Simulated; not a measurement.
**Calculated electric field gradients for CaZrS3O12**

The cell is a computed structure from the Materials Project (it need not be an observed phase).

Space group R3c:H (No. 161); a = 9.1224, c = 23.3736 Å, γ = 120.00°.

```
site  Wyckoff  site symmetry       x       y       z
  Ca       6a             3.  0.0000  0.0000  0.3567
  Zr       6a             3.  0.0000  0.0000  0.6453
   S      18b              1  0.9505  0.3246  0.5839
 O11      18b              1  0.2080  0.0174  0.3010
 O17      18b              1  0.7913  0.9628  0.6987
 O23      18b              1  0.0117  0.7981  0.4071
 O29      18b              1  0.9612  0.1644  0.5919
```

One atom of each set is listed; the run and its k-mesh use a cell of 34 atoms with edges of 9.40, 9.40, 9.40 Å.

The numbers come from a DFT calculation (PBE, plane waves and PAW, scalar-relativistic, 420 eV cutoff, Γ-centred 3×3×3 k-points, Fermi–Dirac smearing 0.02 eV).

V_zz is the principal component of the electric field gradient with the largest magnitude, η = (V_xx − V_yy)/V_zz and C_Q = eQV_zz/h.

Ca-43: I = 7/2, Q = -40.80 mb; Zr-91: I = 5/2, Q = -176.0 mb; S-33: I = 3/2, Q = -69.40 mb; 17O: I = 5/2, Q = -25.58 mb. Q values from Pyykkö, Mol. Phys. 116, 1328 (2018).

| site | atoms | first shell | V_zz (10²¹ V/m²) | η | C_Q (MHz) |
| --- | --- | --- | --- | --- | --- |
| Ca | 2 | 6 O at 2.23–2.24 Å | 1.05 | 0.00 | -1.03 |
| Zr | 2 | 6 O at 2.11–2.16 Å | 0.20 | 0.00 | -0.833 |
| S | 6 | 4 O at 1.45–1.52 Å | -4.05 | 0.40 | 6.79 |
| O11 | 6 | 1 S at 1.45 Å, 1 Ca at 2.24 Å, angle 157° | 12.77 | 0.06 | -7.90 |
| O17 | 6 | 1 S at 1.52 Å, 1 Zr at 2.16 Å, angle 156° | 14.80 | 0.08 | -9.16 |
| O23 | 6 | 1 S at 1.45 Å, 1 Ca at 2.23 Å, angle 157° | 13.04 | 0.06 | -8.06 |
| O29 | 6 | 1 S at 1.52 Å, 1 Zr at 2.11 Å, angle 150° | 14.48 | 0.10 | -8.96 |

An axis of threefold or higher order runs through Ca and Zr, so V_zz lies along it and η is zero. At O11, O17, O23 and O29 V_zz points along the shorter of its two bonds, to S (within 7°) in each case.

The largest force is 0.5 eV/Å, so the atoms aren't at the calculated equilibrium and relaxing them would move these values. Without spin–orbit coupling (the program notes it for Zr) the gradients can shift by some per cent, and by up to a factor of two, as the program warns.

The run took 51 s of wall time (51 s of CPU time) and 1.1 GiB at its peak, on 1 thread of Intel Xeon 6975P-C (Granite Rapids) (x86_64; 16 cores open to the job, memory cap 2.5 GiB, no GPU), a shared host with a load of 0.5 a core.
